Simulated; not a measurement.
CuC6:
```cif
data_C6Cu
_chemical_formula_sum 'C6 Cu1'
_space_group_name_H-M_alt 'P6/mmm'
_space_group_IT_number 191
_space_group_name_Hall '-P 6 2'
_cell_length_a 4.30776
_cell_length_b 4.30776
_cell_length_c 3.61306
_cell_angle_alpha 90.000
_cell_angle_beta 90.000
_cell_angle_gamma 120.000
loop_
_atom_site_label
_atom_site_type_symbol
_atom_site_symmetry_multiplicity
_atom_site_Wyckoff_symbol
_atom_site_fract_x
_atom_site_fract_y
_atom_site_fract_z
_atom_site_occupancy
C1 C 6 j 0.00000 0.33606 0.00000 1
Cu1 Cu 1 b 0.00000 0.00000 0.50000 1
```

Relaxed at zero pressure with LDA (plane waves, PAW).

Q: The volume is lowered by 3 % and shape and atoms relax at that volume. What pressure results, and how do the axes share the change?

A: 4.2 GPa; a -0.2 %, b -0.2 %, c -2.6 %; the energy rises by 3 meV/atom.

Q: Give the new structure.

A: 
Space group P6/mmm (No. 191); a = 4.2984 Å, b = 4.2984 Å, c = 3.5199 Å, α = 90.00°, β = 90.00°, γ = 120.00°

| atom | site | symmetry | x | y | z |
|---|---|---|---|---|---|
| C | 6j | m2m | 0.0000 | 0.3363 | 0.0000 |
| Cu | 1b | 6/mmm | 0.0000 | 0.0000 | 0.5000 |

The phase is kept; no other phase was compared at this pressure.

The start of the workflow was typed in or built on a structure type; neither database checked (COD, Materials Project) lists it. Its standing as an ambient phase is unchecked. The LDA relaxation kept the symmetry of its start. At this level the phase is mechanically unstable. No spin polarisation was allowed. The volume moved by -25 % from the start of the relaxation. Its formation energy is positive at this level, so the cell may be metastable or incomplete. The program gave a warning on the electronic state, which may not be the lowest.

Potentials: the earlier of the program's two PAW sets. The files were generated under PBE; for other functionals the program regenerates the frozen cores, and for LDA and PBEsol the local potential too.
